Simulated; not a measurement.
# Formation energy of KGa (CsCl type)

```xyz
2
Lattice="4.0922 0.0000 0.0000 0.0000 4.0922 0.0000 0.0000 0.0000 4.0922" Properties=species:S:1:pos:R:3 pbc="T T T"
K     0.0000    0.0000    0.0000
Ga    2.0461    2.0461    2.0461
```

The cell comes from a relaxation on PAW files under the same functional, begun from a prototype that needn't be the stable phase.

Level of theory: DFT with PBE, scalar-relativistic, in the program; a Γ-centred 9×9×9 k mesh, Fermi–Dirac smearing of 0.05 eV, no spin polarisation. LAPW: all electrons, basis error target 0.5 meV/atom; PAW: frozen-core files, cutoff 420 eV; crystal datasets: all electrons, by PAW datasets that the program makes for each cell.

The elements are taken as Ga alpha-Ga, K bcc, each relaxed on PAW files under the same functional and computed by the same method as the compound; zero-point and thermal terms are left out.

Task: What is the formation energy by LAPW, and how far do the other methods lie from it?

Result: 0.248 eV/atom; PAW +0.4 meV/atom; crystal datasets +0.2 meV/atom. The compound is unstable against these elements; other compounds of the system weren't compared.

Task: Give the LAPW value for one formula unit in kJ/mol.

Result: 0.248 eV/atom × 2 atoms × 96.485 kJ/(mol·eV) = 47.9 kJ/mol, at zero temperature and without zero-point motion.

Task: What Bader charges does the PAW density give?

Result: K1 +0.64 e, Ga2 -0.64 e.

Timing: 3 timed runs behind this (inputs of 2 atoms) needed 5.2 to 10 s of wall time each, on one thread of Arm Neoverse V1. Launch command: `dft run input.yaml --threads 1 --pin off --max-ram 2048MiB --backend cpu --events-out ev --progress --plain --runs-dir out`. The hosts were shared, and the program was a development build.
